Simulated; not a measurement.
Q: ZrSi in space group Cmcm (No. 63; Si on 4c, Zr on 4c) is relaxed with the unnamed program at the LDA level (PAW). What lattice parameters of the conventional cell result?

A: a = 3.706 Å, b = 9.819 Å, c = 3.718 Å.

Q: Give the free coordinates with the occupied sites.

A: In one choice of origin and axes:

```
atom  site  symmetry       x       y       z
----  ----  --------  ------  ------  ------
Si      4c       m2m  0.0000  0.5786  0.2500
Zr      4c       m2m  0.0000  0.1453  0.7500
```

Q: Is it a metal or does it have a gap at this level?

A: No gap at this level.

A made-up cell: these elements were put on the sites of a structure type; the Crystallography Open Database files this formula in space group No. 63, but the cells were not matched. Whether it is the stable phase at ambient conditions was not checked. The cell was relaxed with LDA under the symmetry of its start; of distortions, only those at the zone centre were tested. The run is not spin-polarised. The volume moved by -25 % from the start of the relaxation. Scalar-relativistic: spin–orbit coupling is off unless named, which matters more the heavier the elements.

Potentials: the later of the program's two PAW sets.
